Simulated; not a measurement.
Take a crystal in which O has been replaced by Se on all its sites, with the cell rescaled by a rough guess (in some cases also distorted within its space group) and nothing relaxed:

```xyz
4
Lattice="4.7504 0.0000 0.0000 0.0000 4.7504 0.0000 0.0000 0.0000 4.7504" Properties=species:S:1:pos:R:3 pbc="T T T"
W     0.0000    0.0000    0.0000
Se    0.0000    0.0000    2.3752
Se    0.0000    2.3752    0.0000
Se    2.3752    0.0000    0.0000
```

These are results of DFT PBE+U, scalar-relativistic, plane waves, PAW, not measurements.

Settings: cutoff 420 eV, Γ-centred mesh 10×10×10 on the computed 4-atom cell, Gaussian smearing of 0.10 eV; U_eff W 6.20 eV on the d shells (Löwdin-orthogonalised atomic orbitals); no spin polarisation.

Q: Will this cell want to expand or contract, and how hard?

A: The pressure is 12.1 GPa (positive in compression), so the cell would expand.

Q: Is it a metal on this mesh?

A: Yes, a band crosses the Fermi level.

Spin-orbit coupling is left out, which matters for the bands of heavy elements.

Cost: the PBE+U single point behind this (4 atoms in its input) took 21 s on one thread (processor not recorded). The program was a development build.
